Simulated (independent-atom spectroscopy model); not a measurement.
# X-ray reflectivity of HfO₂ / InP

Model calculation of the specular X-ray reflectivity by Parratt recursion with Névot-Croce roughness and Henke factors; no beam divergence or background; θ is the grazing angle of incidence, not 2θ. Photon energy 6930.3 eV; layers from the top.

```tsv
layer	density (g/cm³)	thickness (nm)	roughness of its top (nm)
HfO₂	9.35	3.9	0.77
InP	4.81	substrate	0.54
```

(θ (°), log₁₀ R): (0.100, -0.02), (0.150, -0.03), (0.200, -0.04), (0.250, -0.06), (0.300, -0.10), (0.350, -0.24), (0.400, -0.52), (0.450, -0.73), (0.500, -0.91), (0.550, -1.07), (0.600, -1.23), (0.650, -1.39), (0.700, -1.54), (0.750, -1.70), (0.800, -1.85), (0.850, -2.02), (0.900, -2.19), (0.950, -2.37), (1.000, -2.56), (1.050, -2.77), (1.100, -2.99), (1.150, -3.23), (1.200, -3.50), (1.250, -3.81), (1.300, -4.15), (1.350, -4.51), (1.400, -4.72), (1.450, -4.68), (1.500, -4.55), (1.550, -4.43), (1.600, -4.35), (1.650, -4.31), (1.700, -4.30), (1.750, -4.32), (1.800, -4.35), (1.850, -4.40), (1.900, -4.46), (1.950, -4.54), (2.000, -4.63), (2.050, -4.73), (2.100, -4.85), (2.150, -4.98), (2.200, -5.12), (2.250, -5.28), (2.300, -5.46), (2.350, -5.65), (2.400, -5.86), (2.450, -6.09), (2.500, -6.33), (2.550, -6.57), (2.600, -6.76), (2.650, -6.87), (2.700, -6.89), (2.750, -6.85), (2.800, -6.82), (2.850, -6.79), (2.900, -6.79), (2.950, -6.80), (3.000, -6.83), (3.050, -6.87)

The reflectivity stays below one half from 0.4° on. Away from its ends the grid shows 2 minima deeper than 0.02 in log₁₀ R, and log₁₀ R is -6.9 at 3.05°.
